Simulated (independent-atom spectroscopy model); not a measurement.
## X-ray reflectivity of WS₂ / Si

Model calculation of the specular X-ray reflectivity by Parratt recursion with Névot-Croce roughness and Henke factors; no beam divergence or background; θ is the grazing angle of incidence, not 2θ. Photon energy 8047.8 eV; layers from the top.

| layer | density (g/cm³) | thickness (nm) | roughness of its top (nm) |
| --- | --- | --- | --- |
| WS₂ | 6.38 | 5.53 | 0.54 |
| Si | 2.33 | substrate | 0.76 |

| θ (°) | log₁₀ R |
| --- | --- |
| 0.1 | -0.02 |
| 0.15 | -0.03 |
| 0.2 | -0.06 |
| 0.25 | -0.31 |
| 0.3 | -0.53 |
| 0.35 | -0.73 |
| 0.4 | -0.93 |
| 0.45 | -1.14 |
| 0.5 | -1.36 |
| 0.55 | -1.60 |
| 0.6 | -1.85 |
| 0.65 | -2.13 |
| 0.7 | -2.44 |
| 0.75 | -2.79 |
| 0.8 | -3.16 |
| 0.85 | -3.45 |
| 0.9 | -3.54 |
| 0.95 | -3.48 |
| 1 | -3.41 |
| 1.05 | -3.38 |
| 1.1 | -3.38 |
| 1.15 | -3.42 |
| 1.2 | -3.50 |
| 1.25 | -3.60 |
| 1.3 | -3.72 |
| 1.35 | -3.88 |
| 1.4 | -4.05 |
| 1.45 | -4.25 |
| 1.5 | -4.45 |
| 1.55 | -4.65 |
| 1.6 | -4.81 |
| 1.65 | -4.91 |
| 1.7 | -4.95 |
| 1.75 | -4.96 |
| 1.8 | -4.97 |
| 1.85 | -4.99 |
| 1.9 | -5.04 |
| 1.95 | -5.10 |
| 2 | -5.18 |
| 2.05 | -5.29 |
| 2.1 | -5.40 |
| 2.15 | -5.54 |
| 2.2 | -5.67 |
| 2.25 | -5.82 |
| 2.3 | -5.96 |
| 2.35 | -6.08 |
| 2.4 | -6.19 |
| 2.45 | -6.28 |
| 2.5 | -6.36 |
| 2.55 | -6.43 |

The reflectivity stays below one half from 0.25° on. Away from its ends the grid shows 1 minimum deeper than 0.02 in log₁₀ R, and log₁₀ R is -6.4 at 2.55°.
